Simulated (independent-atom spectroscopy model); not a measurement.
X-ray reflectivity of ZrO₂ / Si

Calculated: specular X-ray reflectivity by Parratt recursion with Névot-Croce roughness and Henke factors; no beam divergence or background; θ is the grazing angle of incidence, not 2θ. Photon energy 8047.8 eV; layers from the top.

| layer | density (g/cm³) | thickness (nm) | roughness of its top (nm) |
| --- | --- | --- | --- |
| ZrO₂ | 5.62 | 8.61 | 0.47 |
| Si | 2.33 | substrate | 1 |

(θ (°), log₁₀ R): (0.100, -0.01), (0.150, -0.02), (0.200, -0.03), (0.250, -0.15), (0.300, -0.31), (0.350, -0.52), (0.400, -0.81), (0.450, -1.17), (0.500, -1.62), (0.550, -2.17), (0.600, -2.66), (0.650, -2.66), (0.700, -2.53), (0.750, -2.50), (0.800, -2.55), (0.850, -2.68), (0.900, -2.87), (0.950, -3.11), (1.000, -3.38), (1.050, -3.60), (1.100, -3.70), (1.150, -3.69), (1.200, -3.68), (1.250, -3.70), (1.300, -3.77), (1.350, -3.87), (1.400, -4.01), (1.450, -4.16), (1.500, -4.30), (1.550, -4.41), (1.600, -4.49), (1.650, -4.55), (1.700, -4.60), (1.750, -4.66), (1.800, -4.73), (1.850, -4.82), (1.900, -4.92), (1.950, -5.02), (2.000, -5.11), (2.050, -5.20)

The reflectivity stays below one half from 0.3° on. Away from its ends the grid shows 1 minimum deeper than 0.02 in log₁₀ R, and log₁₀ R is -5.2 at 2.05°.
